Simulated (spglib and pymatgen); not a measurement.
Simulated powder pattern, Fe Kα, λ = 1.93735 Å (kinematic, ideal powder, no thermal factors, no anomalous dispersion; the 14 strongest lines at most, above 1 %, up to 2θ = 90°):

| 2θ (°) | I/Imax (%) |
|---|---|
| 35.74 | 100 |
| 41.51 | 28 |
| 60.15 | 52 |
| 71.98 | 42 |
| 75.72 | 7.9 |

Problem. Which structure gives this pattern?
(A) CeO2, Fm-3m (No. 225), a = b = c = 5.4675 Å, α = β = γ = 90.00°
(B) ZnO, P6₃mc (No. 186), a = b = 3.2373 Å, c = 5.2221 Å, α = β = 90.00°, γ = 120.00°
(C) CeN, Fm-3m (No. 225), a = b = c = 5.0886 Å, α = β = γ = 90.00°
(D) WO3, Pm-3m (No. 221), a = b = c = 3.8062 Å, α = β = γ = 90.00°

Solution. A, CeO2, Fm-3m (No. 225), a = b = c = 5.4675 Å, α = β = γ = 90.00°

Other candidates: WO3, DFT-relaxed, Materials Project mp-19390; CeN, DFT-relaxed, Materials Project mp-2493; ZnO, DFT-relaxed, Materials Project mp-2133.

Structure: Materials Project mp-20194, relaxed with DFT. By spglib and pymatgen, symprec 0.01 Å.
